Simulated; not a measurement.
HfO₂ (P4_2/nmc), relaxed with r²SCAN (plane waves, PAW): a = 3.577 Å, b = 3.577 Å, c = 5.203 Å, α = 90.00°, β = 90.00°, γ = 90.00°.

- gap (eV) = 5.27
- ΔH_f (eV/atom) = -3.73
- B₀ by P(V) fit (GPa) = 191
- electron conductivity mass (mₑ) = 0.93

**Question.** The same phase is relaxed and computed with PBEsol in the same code. What are the cell and these values now?

**Answer.** a = b = 3.567 Å, c = 5.166 Å, α = β = γ = 90.00°.

- gap (eV) = 4.57
- ΔH_f (eV/atom) = -3.48
- B₀ by P(V) fit (GPa) = 193
- electron conductivity mass (mₑ) = 0.85

Not the usual ambient phase: HfO2, P4_2/nmc (Hf on 2a, O on 4d). All cells were relaxed under the symmetry of their starts (and spin orders); stability against distortions was not tested throughout. Rows with no word on spin ran without spin polarisation. Spin–orbit coupling is left out wherever it is not named.

Potentials: the later of the program's two PAW sets.

The program is a plane-wave DFT code.

Formation energies count from the lowest solids of the elements computed at the same level, not from gases.
